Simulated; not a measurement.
# Settings compared: FeAgSO

Input:

```yaml
crystal:
  lattice:
    - [1.800206, 3.118048, 0.0]
    - [-1.800206, 3.118048, 0.0]
    - [0.0, 0.0, 10.890771]
  atoms:
    - { symbol: Fe, position: [0.0, 0.0, 0.44016] }
    - { symbol: Fe, position: [0.0, 0.0, 0.94016] }
    - { symbol: Ag, position: [0.33333, 0.33334, 0.70707] }
    - { symbol: Ag, position: [0.66667, 0.66666, 0.20707] }
    - { symbol: S, position: [0.66667, 0.66666, 0.52821] }
    - { symbol: S, position: [0.33333, 0.33334, 0.02821] }
    - { symbol: O, position: [0.0, 0.0, 0.2756] }
    - { symbol: O, position: [0.0, 0.0, 0.7756] }
  symmetry: { tolerance: 0.0003 }
kpoints:
  mp_grid: { grid: [6, 6, 2], shift: [0, 0, 0] }
magnetization:
  spin_polarized: false
scf:
  occupations: { method: fermi_dirac }
hamiltonian:
  pseudopotentials: { kind: paw }
  xc: pbe
basis:
  ecutwfc: 420
output:
  forces: true
  stress: true
  eigenvalues: true
```

Launch command:

```bash
dft run input.yaml --threads 1 --pin off --max-ram 2560MiB --backend cpu --events-out ev --progress --plain --runs-dir out
```

Origin of the cell: a known structure type with other elements, at an estimated volume, so it need not be a known compound.

The smearing width isn't typed, so it takes its default of 0.1 eV.

Output of this run (shortened):

```
Warning: the atoms were moved onto the symmetric positions of the space group found under crystal.symmetry.tolerance 3.0e-4 (fractional; no operation is sought that the atoms, as they stand i […]
Pseudopotentials: kind: paw
Pseudopotential: Fe, paw, valence charge 16, recommended cutoff 420 eV (normal), Fe.paw
Pseudopotential: Ag, paw, valence charge 19, recommended cutoff 420 eV (normal), Ag.paw
Pseudopotential: S, paw, valence charge 6, recommended cutoff 420 eV (normal), S.paw
Pseudopotential: O, paw, valence charge 6, recommended cutoff 420 eV (normal), O.paw
Functional definition: PBE
  exchange = pbe_x(kappa = kappa, mu = beta*pi^2/3)
  correlation = pbe_c(beta = beta)
Crystal: 8 atoms, lattice volume = 122.263 Å³
Basis set: ecut = 420 eV, 2341 PW (Γ), exchange–correlation on 50×50×150 points (8 copies of the dense FFT grid, shifted against one another)
Bands: 57, of which v1, the nominal top of the filled ones, is band 47 counted from 1 (46 counted from 0)
[… 11 lines left out …]
Initial density: superposition of atomic densities (neutral atoms: chi_scale 0, normalization atom), corrected by the library's trained network
Functional: x = pbe(κ = 0.804, μ = 0.219515), c = pbe(β = 0.066725)
SCF iter   1: F=—  HF=-27077.436761 eV  Δρ=9.56e-3  dr2=1.06e-1  defer=3
SCF iter   2: F=—  HF=-27077.431546 eV  Δρ=3.23e-3  dr2=7.52e-3  defer=9
SCF iter   3: F=—  HF=-27077.430668 eV  Δρ=2.80e-3  dr2=4.40e-3  defer=9
SCF iter   4: F=—  HF=-27077.429537 eV  Δρ=6.54e-4  dr2=5.53e-4  defer=9
SCF iter   5: F=—  HF=-27077.429496 eV  Δρ=1.65e-4  dr2=1.42e-5  defer=9
SCF iter   6: F=—  HF=-27077.429540 eV  Δρ=2.84e-5  dr2=8.91e-7  defer=9
SCF iter   7: F=—  HF=-27077.429540 eV  Δρ=9.64e-6  dr2=1.19e-7
SCF iter   8: F=-27077.429540 eV  HF=-27077.429540 eV  Δρ=3.81e-6  dr2=2.00e-8
SCF 1 converged in 8 iterations: F = -27077.429540 eV  dr2 = 2.00e-8
SCF converged after 8 iterations
Free energy (F): -27077.429540 eV
Harris-Foulkes:  -27077.429540 eV  (|F-HF|=1.64e-8)
Internal energy: -27077.177730 eV  (E = F + TS)
E sigma→0 (E₀):  -27077.303635 eV
Entropy (-TS):   -0.251811 eV (-31.476 meV/atom)
Fermi energy:    10.829473 eV
--- Per-component energies (eV) ---
  E_band       = -1284.318004
  E_kinetic    = 2312.399586
  E_local      = -12259.842866  (includes V_loc(G=0)·N_el)
  E_nonlocal   = 758.097167
  E_hartree    = 5268.437711
  E_xc         = -939.971209
  E_vxc        = -1126.881683  (∫ρ·V_xc dr)
  E_paw        = -12055.168273  (= ΣΔE_a)
  E_vpaw       = -1504.981008  (= ΣTr[D̂ρ^β])
  E_aug_tail   = 0.006815  (compensation charges beyond the density's cutoff)
  E_ewald      = -10161.136661
  E_smearing   = -0.251811  (= −TS)
  Σ components = -27077.429540   (vs F -27077.429540, Δ=0.00e0)
--- Forces (eV/Å), atoms counted from 1 ---
  atom   1  Fe     0.000000     0.000000     0.374265
  atom   2  Fe     0.000000    -0.000000     0.374265
  atom   3  Ag     0.000000    -0.000000    -0.779195
  atom   4  Ag     0.000000     0.000000    -0.779195
  atom   5  S      0.000000     0.000000    -1.499205
  atom   6  S     -0.000000     0.000000    -1.499205
  atom   7  O      0.000000    -0.000000     1.904108
  atom   8  O      0.000000     0.000000     1.904108
  max |Σ_I F_I| component: 5.37e-5 eV/Å
--- Stress (GPa, compression-positive) ---
       -2.034886       0.000000      -0.000000
        0.000000      -2.034886      -0.000000
        0.000000      -0.000000      -5.409893
  P = ⅓ Tr σ = -3.1599 GPa (-31.599 kbar)
```

The same input was run again with these changes:

1. `scf.occupations.method` fermi_dirac → tetrahedron; `basis.ecutwfc` 420 → "400 eV"
2. `scf.lower_state_search` default → light; `basis.xc_grid` default → 1; `hamiltonian.hubbard` default → { sites: [{ species: Fe, l: d, u_eff: 1.0 }], double_counting: amf }
3. `hamiltonian.xc` pbe → r2scan; `scf.n_extra_bands` default → 32
4. `basis.ecutwfc` 420 → "50 eV"; `scf.max_iter` default → 80

```
 run        end  SCF iterations   P (GPa)  max force component (eV/Å)  moment (μB)  ΔE(σ→0) (meV/atom)
base  converged               8     -3.16                       1.904            –                   0
   1  converged              11     -3.35                       2.007            –                0.79
   2  converged              15     -2.80                       2.016            –                   –
   3  converged               8     -5.83                       2.362            –                   –
   4  converged              11  -4182.96                      77.134            –           578983.31
```

Energies are compared only where functional, datasets, charge and starting cell are the same.

Not properties of the system: run 4 (a cutoff far too low).

Caveats of the base run: no spin polarisation, so a magnetic state may lie lower; the k mesh is coarse if the cell is a metal.

Run 1: forces and stress under tetrahedra may miss the slope of the energy; the cutoff lies below the datasets' advice.
Run 3: the cutoff lies below the datasets' advice.
Run 4: the cutoff lies below the datasets' advice.

The base run took 8.1 s on 1 thread of Intel(R) Xeon(R) Platinum 8375C CPU @ 2.90GHz (Ice Lake), on a shared host, peak memory 0.47 GiB, from the program's own first density.
